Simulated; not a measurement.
The relaxed structure here is a generated cell of Sn: the first start was made by placing the elements on the sites of a structure type, and the end was not matched to a known phase here, so it may be hypothetical. Known forms of Sn include space group No. 141, 227.

One stationary structure of Sn. Space group P6₃/mmc (No. 194), AFLOW prototype A_hP6_194_h (as in C). Method: PBE (plane waves to 420 eV, PAW, scalar-relativistic).

```xyz
6
Lattice="8.5858 0.0000 0.0000 -4.2929 7.4355 0.0000 0.0000 0.0000 4.7827" Properties=species:S:1:pos:R:3 pbc="T T T"
Sn     0.0000     6.6507     1.1957
Sn     2.8262     3.3254     3.5870
Sn    -1.4668     4.1102     1.1957
Sn     4.2929     0.7848     3.5870
Sn     1.4668     4.1102     1.1957
Sn     5.7597     3.3254     3.5870
```

```json
{
 "volume_per_atom": "50.89 Å³",
 "band_gap": "zero (metallic)",
 "shortest_distances": "Sn–Sn 2.86 Å",
 "k-mesh": "7×7×10"
}
```

Band energies at high-symmetry points (eV from the Fermi level; labels of this space group; no spin-orbit coupling), from −5 eV up to 2.6 eV:

| point | energies |
|---|---|
| Γ | -3.79 -3.79 -2.22 -2.22 -0.81 -0.81 -0.80 -0.80 0.40 0.45 0.45 1.22 1.75 |
| M | -3.50 -1.96 -1.88 -1.46 -1.46 -0.81 -0.74 -0.02 0.45 1.05 2.45 |
| K | -3.37 -1.96 -1.69 -1.69 -1.29 -1.29 -0.82 0.39 0.39 1.33 2.26 2.26 |
| A | -3.57 -3.57 -1.23 -1.23 -1.23 -1.23 2.18 2.18 2.34 2.34 2.34 2.34 |
| L | -2.90 -2.90 -1.53 -1.53 -0.98 -0.98 0.50 0.50 1.60 1.60 |
| H | -2.75 -2.75 -1.67 -1.67 -0.99 -0.99 0.69 0.69 1.44 1.44 2.11 2.11 |

No spin polarisation in the result.

The run could not lose the symmetry of its start, so the end can be a saddle point.
